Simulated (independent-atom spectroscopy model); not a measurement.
Y₂Si₃Rh: neutron scattering length density

Material: Y₂Si₃Rh, density 5.267 g/cm³ (from a DFT-relaxed cell). Calculated from tabulated bound coherent scattering lengths (real part) and cross sections, with absorption scaled as 1/v; nuclear scattering only. The compound holds a resonant absorber, so the scattering length and the 1/v rule are uncertain.

Wavelength 2.36 Å.

* Scattering length density: 2.94 × 10⁻⁶ Å⁻²
* Critical q: 0.0122 Å⁻¹
* Absorption coefficient: 1.69 cm⁻¹
* Incoherent coefficient: 0.00532 cm⁻¹
* N × coherent cross section (no crystal structure): 0.225 cm⁻¹
* 1/e length, absorption and incoherent: 5.91 mm
* X-ray scattering length density at Cu Kα (rₑNΣf₁, Henke): 40.5 × 10⁻⁶ Å⁻²
